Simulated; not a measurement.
Calculated with an electronic-structure code: MnSbRh, settings compared

input.yaml:

```yaml
crystal:
  lattice:
    - [6.846471, 0.0, 0.0]
    - [-3.423235, 5.929221, 0.0]
    - [0.0, 0.0, 3.922831]
  atoms:
    - { symbol: Mn, position: [0.58, 0.0, 0.5] }
    - { symbol: Mn, position: [0.42, 0.42, 0.5] }
    - { symbol: Mn, position: [0.0, 0.58, 0.5] }
    - { symbol: Rh, position: [0.255, 0.0, 0.0] }
    - { symbol: Rh, position: [0.745, 0.745, 0.0] }
    - { symbol: Rh, position: [0.0, 0.255, 0.0] }
    - { symbol: Sb, position: [0.0, 0.0, 0.5] }
    - { symbol: Sb, position: [0.3333, 0.6667, 0.0] }
    - { symbol: Sb, position: [0.6667, 0.3333, 0.0] }
  symmetry: { tolerance: 0.0003 }
kpoints:
  mp_grid: { grid: [3, 3, 5], shift: [0, 0, 0] }
magnetization:
  spin_polarized: false
scf:
  occupations: { method: gaussian, width: 0.0563 }
hamiltonian:
  pseudopotentials: { kind: paw }
  xc: r2scan
basis:
  ecutwfc: 500
output:
  forces: true
  stress: true
  eigenvalues: true
```

Launch command:

```bash
dft run input.yaml --threads 1 --pin off --max-ram 2560MiB --backend cpu --events-out ev --progress --plain --runs-dir out
```

Origin of the cell: a known structure type with other elements, at an estimated volume, so it need not be a known compound.

Output of this run (shortened):

```
Warning: the atoms were moved onto the symmetric positions of the space group found under crystal.symmetry.tolerance 3.0e-4 (fractional; no operation is sought that the atoms, as they stand i […]
Pseudopotentials: kind: paw
Pseudopotential: Mn, paw, valence charge 15, recommended cutoff 500 eV (meta_gga), Mn.paw
Pseudopotential: Rh, paw, valence charge 17, recommended cutoff 500 eV (meta_gga), Rh.paw
Pseudopotential: Sb, paw, valence charge 15, recommended cutoff 500 eV (meta_gga), Sb.paw
Functional definition: r2SCAN
  exchange = r2scan_x(k0 = k0, k1 = k1, a1 = a1)
  correlation = r2scan_c
Crystal: 9 atoms, lattice volume = 159.244 Å³
Basis set: ecut = 500 eV, 4011 PW (Γ), exchange–correlation on 200×200×120 points (64 copies of the dense FFT grid, shifted against one another)
Bands: 85, of which v1, the nominal top of the filled ones, is band 71 counted from 1 (70 counted from 0)
[… 12 lines left out …]
Initial density: superposition of atomic densities (neutral atoms: chi_scale 0, normalization atom), corrected by the library's trained network
Functional: x = r2scan, c = r2scan; τ floored in thin density (d = 2e-4 eV/Å³)
SCF iter   1: F=—  HF=-50450.223929 eV  Δρ=2.75e-2  dr2=1.21e0  dr2_τ=1.28e-1  defer=3
SCF iter   2: F=—  HF=-50450.772546 eV  Δρ=6.72e-2  dr2=9.04e0  dr2_τ=2.21e-1  defer=41  recentre
SCF iter   3: F=—  HF=-50450.405221 eV  Δρ=1.79e-2  dr2=4.00e-1  dr2_τ=5.96e-3  defer=41
SCF iter   4: F=—  HF=-50450.418891 eV  Δρ=1.01e-2  dr2=3.62e-2  dr2_τ=6.46e-3  defer=42
SCF iter   5: F=—  HF=-50450.442214 eV  Δρ=3.97e-3  dr2=2.92e-2  dr2_τ=1.07e-3  defer=42
[… 3 lines left out …]
SCF iter   9: F=—  HF=-50450.442737 eV  Δρ=2.02e-4  dr2=2.76e-5  dr2_τ=6.91e-7  defer=42
SCF iter  10: F=—  HF=-50450.442742 eV  Δρ=1.04e-4  dr2=1.49e-5  dr2_τ=2.94e-7  defer=42
SCF iter  11: F=—  HF=-50450.442743 eV  Δρ=8.04e-5  dr2=1.44e-5  dr2_τ=2.06e-7  defer=42
SCF iter  12: F=—  HF=-50450.442742 eV  Δρ=3.02e-5  dr2=2.08e-6  dr2_τ=3.25e-8  defer=42
SCF iter  13: F=-50450.442742 eV  HF=-50450.442742 eV  Δρ=5.10e-6  dr2=5.28e-8  dr2_τ=1.50e-9
SCF 1 converged in 13 iterations: F = -50450.442742 eV  dr2 = 5.28e-8
SCF converged after 13 iterations
Free energy (F): -50450.442742 eV
Harris-Foulkes:  -50450.442742 eV  (|F-HF|=3.71e-8)
Internal energy: -50450.417329 eV  (E = F + TS)
E sigma→0 (E₀):  -50450.430036 eV
Entropy (-TS):   -0.025413 eV (-2.824 meV/atom)
Fermi energy:    15.455787 eV
--- Per-component energies (eV) ---
  E_band       = -1639.730464
  E_kinetic    = 3261.691710
  E_local      = -15617.264893  (includes V_loc(G=0)·N_el)
  E_nonlocal   = 2910.982435
  E_hartree    = 6372.133792
  E_xc         = -1354.322955
  E_vxc        = -1725.361382  (∫ρ·V_xc dr)
  E_paw        = -28573.110174  (= ΣΔE_a)
  E_vpaw       = -3331.248091  (= ΣTr[D̂ρ^β])
  E_aug_tail   = 0.001965  (compensation charges beyond the density's cutoff)
  E_vtau       = 117.208968  (kinetic-family band-sum trace: ∫τ·v_τ [+ j·A + Jᵃ·Aᵃ] dr)
  E_ewald      = -17450.088313
  E_core_change = -0.440897  (= ΣΔE_core)
  E_smearing   = -0.025413  (= −TS)
  Σ components = -50450.442742   (vs F -50450.442742, Δ=0.00e0)
--- Forces (eV/Å), atoms counted from 1 ---
  atom   1  Mn     0.290211    -0.000000     0.000000
[… 3 lines left out …]
  atom   5  Rh    -0.056149    -0.097253     0.000000
  atom   6  Rh    -0.056149     0.097253    -0.000000
  atom   7  Sb     0.000000    -0.000000     0.000000
  atom   8  Sb     0.000000    -0.000000     0.000000
  atom   9  Sb    -0.000000     0.000000     0.000000
  max |Σ_I F_I| component: 5.96e-17 eV/Å
--- Stress (GPa, compression-positive) ---
      -16.442817      -0.000000      -0.000000
        0.000000     -16.442817       0.000000
       -0.000000       0.000000      -9.762297
  P = ⅓ Tr σ = -14.2160 GPa (-142.160 kbar)
```

The same input was run again with these changes:

1. `scf.occupations.method` gaussian → methfessel_paxton; `scf.occupations.width` 0.0563 → 0.01; `hamiltonian.hubbard` default → { sites: [{ species: Rh, l: d, u_eff: 5.0 }], double_counting: fll }; typed moments: none
2. `basis.ecutwfc` 500 → "29.4 Ry"; `hamiltonian.pseudopotentials` { kind: paw } → { kind: nc }; `kpoints.mp_grid.grid` [3, 3, 5] → [4, 4, 8]
3. `scf.convergence.dr2_threshold` default → 1.0e-11
4. `accuracy` default → medium; `kpoints.mp_grid.shift` [0, 0, 0] → [0.5, 0.5, 0.5]; `kpoints.mp_grid.grid` [3, 3, 5] → [4, 4, 8]

```tsv
run	end	SCF iterations	P (GPa)	max force component (eV/Å)	moment (μB)	ΔE(σ→0) (meV/atom)
base	converged	13	-14.22	0.290	–	0
1	converged	15	-15.05	0.255	–	–
2	converged	16	-28.07	2.227	–	–
3	converged	19	-14.22	0.290	–	0.00
4	converged	18	-14.22	0.299	–	-0.49
```

Energies are compared only where functional, datasets, charge and starting cell are the same.

Caveats of the base run: no spin polarisation, so a magnetic state may lie lower; no spin-orbit coupling, though heavy elements are present; the k mesh is coarse if the cell is a metal.

Run 2: the cutoff lies below the datasets' advice.
Run 4: the k mesh keeps only part of the crystal's symmetry.

Time of the base run: 25 s on 1 thread of Intel(R) Xeon(R) 6975P-C (Granite Rapids) (shared host), peak memory 0.79 GiB, from the program's own first density.
